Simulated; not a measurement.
ReW:
```xyz
2
Lattice="2.8032 0.0000 0.0000 0.0000 2.8032 0.0000 0.0000 0.0000 3.8791" Properties=species:S:1:pos:R:3 pbc="T T T"
W      1.4016     1.4016     1.9396
Re     0.0000     0.0000     0.0000
```

Relaxed with PBEsol. Special points in fractions of this cell's reciprocal vectors: Γ (0.000, 0.000, 0.000); X (0.000, 0.500, 0.000); M (0.500, 0.500, 0.000); Z (0.000, 0.000, 0.500); R (0.000, 0.500, 0.500); A (0.500, 0.500, 0.500).

**Question.** List the band energies nearest the Fermi level at these points for plane-wave PAW PBEsol.

**Answer.** In eV from the Fermi level; about four levels below and three above (degenerate sets whole), none deeper than 8.9 eV; points with the same levels are listed once.

```json
[
 {"k": "Γ", "below": "-5.34 -1.33 -1.33 -0.95", "above": "1.69 2.27 3.44"},
 {"k": "X", "below": "-2.72 -2.33 -2.19 -0.20", "above": "0.72 1.10 2.28"},
 {"k": "M", "below": "-6.26 -6.24 -5.28 -5.28", "above": "2.98 2.98 4.23"},
 {"k": "Z", "below": "-3.86 -3.27 -0.83 -0.05", "above": "0.50 0.50 1.48 1.48"},
 {"k": "R", "below": "-1.69 -1.56 -1.56 -0.93", "above": "0.50 0.67 4.09"},
 {"k": "A", "below": "-2.77 -2.77 -2.39 -2.39", "above": "0.40 1.45 4.48"}
]
```

Space group P4/mmm (L1₀ or tetragonal B2). The cell is a constructed one: a structure type filled with these elements; neither database checked (COD, Materials Project) lists it. Its standing as an ambient phase is unchecked. The PBEsol relaxation kept the symmetry of its start; its stability against distortions is not shown here. No spin polarisation was allowed. Scalar-relativistic: spin–orbit coupling is off unless named, which matters more the heavier the elements.

Potentials: the earlier of the program's two PAW sets. The files were generated under PBE; for other functionals the program regenerates the frozen cores, and for LDA and PBEsol the local potential too.
